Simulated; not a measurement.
The cell below belongs to a search over invented structures; it isn't taken from experiment.

Input and command of a plane-wave DFT calculation:

```yaml
crystal:
  lattice:
    - [3.61316404, 0.0, 0.0]
    - [-1.80658202, 3.12909184, 0.0]
    - [0.0, 0.0, 5.21895638]
  atoms:
    - { symbol: Al, position: [0.33333333, 0.66666667, 0.5] }
    - { symbol: Al, position: [0.0, 0.0, 0.0] }
    - { symbol: Ni, position: [0.0, 0.0, 0.65528268], spin: 2.0 }
    - { symbol: Ni, position: [0.0, 0.0, 0.34471732], spin: 2.0 }
    - { symbol: Ni, position: [0.66666667, 0.33333333, 0.5], spin: 2.0 }
basis:
  ecutwfc: 420
kpoints:
  mp_grid: { grid: [6, 6, 4] }
hamiltonian:
  xc: pbe
scf:
  occupations: { method: gaussian, width: 0.1 }
  lower_state_search: "off"
output:
  forces: true
  stress: true
  eigenvalues: true
  populations: true
magnetization:
  spin_polarized: true
relax:
  adjacent_minimum: "off"
  f_tol: 0.04
  max_steps: 70
  cell: { stress_tol: 0.4 }
```

```bash
dft run input.yaml --threads 1 --pin off --max-ram 2560MiB --backend cpu --events-out ev --progress --plain --runs-dir out
```

Processor: Intel(R) Xeon(R) Processor @ 2.50GHz (Skylake/Cascade Lake), 1 thread, on a host shared with other jobs.

Question: How long does it run, and how much memory does it take?

Answer: About 6.1 min, peak memory 0.43 GiB. It solves 40 bands at 21 k points (after reduction by symmetry) with about 1835 plane waves (on the last cell), in 155 SCF iterations over 13 ionic steps.
